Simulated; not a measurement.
A starting guess for ZnF₂:

```
CELL_PARAMETERS angstrom
      4.70480     0.00000     0.00000
      0.00000     4.70480     0.00000
      0.00000     0.00000     3.13380
ATOMIC_POSITIONS crystal
  Zn 0.00000 0.00000 0.00000
  Zn 0.50000 0.50000 0.50000
  F  0.30240 0.30240 0.00000
  F  0.19760 0.80240 0.50000
  F  0.69760 0.69760 0.00000
  F  0.80240 0.19760 0.50000
```

Task: What pressure and largest force component does DFT-PBE with PAW potentials find here?

Result: 5.9 GPa and 0.01 eV/Å.

Task: Cell and atoms are relaxed under the start's symmetry. What changes?

Result: The volume grows by 5.5 % and the energy changes by -11 meV/atom; space group P4_2/mnm. Structure at the end of this first relaxation, on a coarse k-mesh:
```
CELL_PARAMETERS angstrom
      4.79971     0.00000     0.00000
      0.00000     4.79971     0.00000
      0.00000     0.00000     3.17573
ATOMIC_POSITIONS crystal
  Zn 0.00000 0.00000 0.00000
  Zn 0.50000 0.50000 0.50000
  F  0.30438 0.30438 0.00000
  F  0.19562 0.80438 0.50000
  F  0.69562 0.69562 0.00000
  F  0.80438 0.19562 0.50000
```

The PBE relaxation kept the symmetry of its start.

Potentials: the later of the program's two PAW sets.
